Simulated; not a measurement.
ZrO$_{2}$ in space group Pca2_1 (No. 29; Zr on 4a, O on 4a, O on 4a) under volume change, DFT-PBE with PAW potentials, shape and atoms relaxed at each volume.

```csv
V (Å³/atom),E − E(relaxed) (meV/atom),P (GPa)
10.556,63.5,20.52
10.904,27.0,13.08
11.252,6.4,6.06
11.600,0.0,0.00
11.948,5.2,-4.50
```

Question: What does a third-order Birch–Murnaghan fit to the pressures give for V₀, B₀ and B′?

Answer: V₀ = 11.62 Å³/atom, B₀ = 177 GPa, B′ = 4.0. The fit is only rough: the computed pressure vanishes at 11.600 Å³/atom, and around that volume the crystal softens on expansion faster than this B′ says. B′ is thus an average over the fitted range, not a good value at zero pressure.

The PBE relaxation kept the symmetry of its start. No spin polarisation was allowed. Scalar-relativistic: spin–orbit coupling is off unless named, which matters more the heavier the elements.

Potentials: the earlier of the program's two PAW sets.
